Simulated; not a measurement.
Input:

Bi$_{2}$Se$_{3}$ (Bi2Te3 type, space group R-3m)

```yaml
crystal:
  lattice:
    - [2.04075, 1.17823, 9.22135]
    - [-2.04075, 1.17823, 9.22135]
    - [0.00000, -2.35646, 9.22135]
  atoms:
    - { symbol: Bi, position: [0.40186, 0.40186, 0.40186] }
    - { symbol: Bi, position: [0.59814, 0.59814, 0.59814] }
    - { symbol: Se, position: [0.00000, 0.00000, 0.00000] }
    - { symbol: Se, position: [0.20781, 0.20781, 0.20781] }
    - { symbol: Se, position: [0.79219, 0.79219, 0.79219] }
```

In this cell atom 1 (Bi, nearest neighbour Se at 2.835 Å; its periodic images, 4.08 Å or more away, move with it) is moved by s along Cartesian [110], unit vector (0.707, 0.707, 0.000); all other atoms and the cell stay fixed.

Computed with PBEsol-D3(BJ) (plane waves to 420 eV, PAW, scalar-relativistic). k mesh 8×8×8 (Γ-centred), Fermi-Dirac smearing 0.05 eV. The energy includes the smearing's −TS. With partly filled bands, energies and forces of such displacements shift with the k mesh and the smearing. At this level Bi2Se3 has a gap of only 0.03 eV, less than the smearing width, so the smearing partly fills the band edges. Bi2Se3 was relaxed with its symmetry unable to fall. Spin-orbit coupling is left out, though Bi is heavy. The PAW data are the program's earlier set. The zero of ΔE is the undisplaced structure.

The scan covers s from -0.280 to 0.280 Å in 11 points.

Q: Is this a single well or a double well?

A: A single well with its minimum at or next to zero displacement.

Q: Is the energy the same for displacements of ±0.280 Å, and if not, which side lies higher?

A: Not even: the negative side lies higher at ±0.280 Å. With its periodic images moving along, the atom's site symmetry in this cell is 3m.

Q: What force acts on the atom along the line at s = -0.280 Å?

A: 1.13 eV/Å.

Q: What is the force constant k = d²E/ds² of this move at s = 0?

A: 3.35 eV/Å².

(For displaced atoms, the force is minus the slope of the energy, and its curvature is a force constant, which sets phonon frequencies.)
